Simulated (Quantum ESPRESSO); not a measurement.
Field gradients of MgF2 from a PBE PAW density (pw.x of a modified build of Quantum ESPRESSO, JTH datasets) with the all-electron reconstruction of Petrilli and co-workers, 22.5 Ha, k-mesh 5×5×7 through Γ:

```yaml
crystal:
  lattice:
    - [4.69042, 0.00000, 0.00000]
    - [0.00000, 4.78230, 0.00000]
    - [0.00000, 0.00000, 3.03048]
  atoms:
    - { symbol: Mg, position: [0.50000, 0.50000, 0.50000] }
    - { symbol: Mg, position: [0.00000, 0.00000, 0.00000] }
    - { symbol: F, position: [0.79943, 0.19498, 0.50000] }
    - { symbol: F, position: [0.20057, 0.80502, 0.50000] }
    - { symbol: F, position: [0.29943, 0.30502, 0.00000] }
    - { symbol: F, position: [0.70057, 0.69498, 0.00000] }
```
The cell was made here from a computed Materials Project entry: strained by -2 % along the third axis of the standard frame and by +1 % across it, atoms relaxed (PBE without dispersion, pw.x of Quantum ESPRESSO, symmetry kept). The parent is MgF2 in Pnnm; whether this form has been observed was not checked. Stability against distortions was not tested.

Vzz is the sum of three terms, each taken along its main axis: the smooth valence density, the ions (nucleus and frozen core) with the augmentation charges of all other spheres, and the all-electron minus smooth density in the atom's own sphere. The split hangs on the datasets.  Cores are frozen. Against all-electron runs on small test molecules, this scheme's |Vzz| missed by −6 to +4 % (−29 % in KF) on F. Mg had no test against all-electron runs.

```csv
site,smooth valence density,ions and other spheres,own sphere,Vzz (a.u.)
"Mg (atoms 1, 2)",-0.107,0.107,?,?
"F (atoms 3, 4, 5, 6)",0.107,-0.201,?,?
```

### Question
What belongs in the gaps?

### Answer

- Mg (atoms 1, 2), own sphere: -0.055
- Mg (atoms 1, 2), Vzz (a.u.): -0.055
- F (atoms 3, 4, 5, 6), own sphere: -0.437
- F (atoms 3, 4, 5, 6), Vzz (a.u.): -0.531
